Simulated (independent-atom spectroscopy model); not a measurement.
Simulated: specular X-ray reflectivity by Parratt recursion with Névot-Croce roughness and Henke factors; no beam divergence or background; θ is the grazing angle of incidence, not 2θ. Photon energy 10000 eV (λ = 1.2398 Å).

Problem. A film of CaF₂ lies on Si (density 2.33 g/cm³, roughness 0.61 nm). What thickness, density and surface roughness give this curve?

(θ (°), log₁₀ R): (0.070, -0.01), (0.090, -0.01), (0.110, -0.01), (0.130, -0.02), (0.150, -0.03), (0.170, -0.04), (0.190, -0.10), (0.210, -0.63), (0.230, -0.98), (0.250, -1.15), (0.270, -1.67), (0.290, -1.65), (0.310, -1.68), (0.330, -2.03), (0.350, -2.27), (0.370, -2.16), (0.390, -2.22), (0.410, -2.53), (0.430, -2.74), (0.450, -2.62), (0.470, -2.63), (0.490, -2.87), (0.510, -3.13), (0.530, -3.05), (0.550, -2.98), (0.570, -3.14), (0.590, -3.43), (0.610, -3.47), (0.630, -3.34), (0.650, -3.38), (0.670, -3.64), (0.690, -3.85), (0.710, -3.72), (0.730, -3.65), (0.750, -3.81), (0.770, -4.10), (0.790, -4.12), (0.810, -3.97), (0.830, -4.00), (0.850, -4.24), (0.870, -4.48), (0.890, -4.35), (0.910, -4.25), (0.930, -4.38), (0.950, -4.67), (0.970, -4.76), (0.990, -4.58), (1.010, -4.56), (1.030, -4.77), (1.050, -5.07), (1.070, -4.98), (1.090, -4.83), (1.110, -4.90), (1.130, -5.19), (1.150, -5.39), (1.170, -5.19), (1.190, -5.11), (1.210, -5.28), (1.230, -5.62), (1.250, -5.63)

Solution. The curve was made with thickness 37.8 nm, density 2.89 g/cm³ and roughness 0.72 nm. In a fit the fringe spacing fixes the thickness, the fringe contrast, and the critical angle where the film's is the higher one, the density, and the decay at high angle the roughness. Three successive clear minima on this grid, from 0.97° to 1.15°, give λ/(2Δsin θ) ≈ 39 nm without a refraction correction.
